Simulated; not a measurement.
An input:

Input:
```yaml
crystal:
  lattice:
    - [2.924098621, 0.0, 0.0]
    - [-1.4620493105, 2.5323436889, 0.0]
    - [0.0, 0.0, 2.8704312287]
  atoms:
    - { symbol: Ta, position: [0.0, 0.0, 0.0] }
    - { symbol: N, position: [0.6666666667, 0.3333333333, 0.5] }
kpoints:
  mp_grid: { grid: [9, 9, 8] }
hamiltonian:
  xc: hse06
  pseudopotentials: { kind: paw }
scf:
  occupations: { method: gaussian, width: 0.05 }
relax:
  f_tol: 0.01
  max_steps: 60
  cell: { stress_tol: 0.06 }
output: { eigenvalues: true }
```

Question: How many symmetry operations and irreducible k-points will the run report?

Answer: 12 operations, 60 of 648 k-points.

Question: With a cutoff of 420 eV, how many plane waves at Γ?

Answer: 405.

It took roughly 9 core-minutes on shared server cores.

Space group P-6m2. The cell is a constructed one: a structure type filled with these elements; the Crystallography Open Database files this formula in space group No. 187, but the cells were not matched. It is not the phase usual at ambient conditions (ε-TaN, also hexagonal). Symmetry was held in the HSE06 relaxation; its stability against distortions is not shown here. No spin polarisation was allowed. Scalar-relativistic: spin–orbit coupling is off unless named, which matters more the heavier the elements.

Potentials: the later of the program's two PAW sets.

The program is a plane-wave DFT code.
